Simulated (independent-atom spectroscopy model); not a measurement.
**X-ray reflectivity of TiO₂ / Ru / WSe₂ / Ta / Si**

Simulated: specular X-ray reflectivity by Parratt recursion with Névot-Croce roughness and Henke factors; no beam divergence or background; θ is the grazing angle of incidence, not 2θ. Photon energy 8047.8 eV; layers from the top.

```
layer  density (g/cm³)  thickness (nm)  roughness of its top (nm)
 TiO₂             3.65            13.9                       0.27
   Ru            11.97            21.5                       0.88
 WSe₂             8.08            7.29                       0.28
   Ta            15.89            7.88                       0.18
   Si             2.33       substrate                       0.69
```

```
θ (°)  log₁₀ R
 0.07    -0.01
 0.09    -0.02
 0.11    -0.02
 0.13    -0.02
 0.15    -0.03
 0.17    -0.03
 0.19    -0.04
 0.21    -0.05
 0.23    -0.06
 0.25    -0.07
 0.27    -0.09
 0.29    -0.12
 0.31    -0.18
 0.33    -0.26
 0.35    -0.36
 0.37    -0.35
 0.39    -0.27
 0.41    -0.23
 0.43    -0.23
 0.45    -0.28
 0.47    -0.38
 0.49    -0.75
 0.51    -1.89
 0.53    -1.00
 0.55    -0.97
 0.57    -1.26
 0.59    -2.20
 0.61    -2.03
 0.63    -1.45
 0.65    -1.58
 0.67    -2.04
 0.69    -1.77
 0.71    -1.62
 0.73    -1.89
 0.75    -2.59
 0.77    -2.62
 0.79    -2.54
 0.81    -3.11
 0.83    -4.45
 0.85    -3.20
 0.87    -2.65
 0.89    -2.20
 0.91    -2.01
 0.93    -2.14
 0.95    -2.71
 0.97    -2.79
 0.99    -2.18
 1.01    -2.03
 1.03    -2.19
 1.05    -2.70
 1.07    -3.66
 1.09    -3.21
 1.11    -3.14
 1.13    -3.60
 1.15    -4.92
 1.17    -4.69
 1.19    -4.48
 1.21    -3.63
 1.23    -3.25
 1.25    -3.24
```

The reflectivity stays below one half from 0.47° on. Away from its ends the grid shows 9 minima deeper than 0.02 in log₁₀ R, and log₁₀ R is -3.2 at 1.25°.
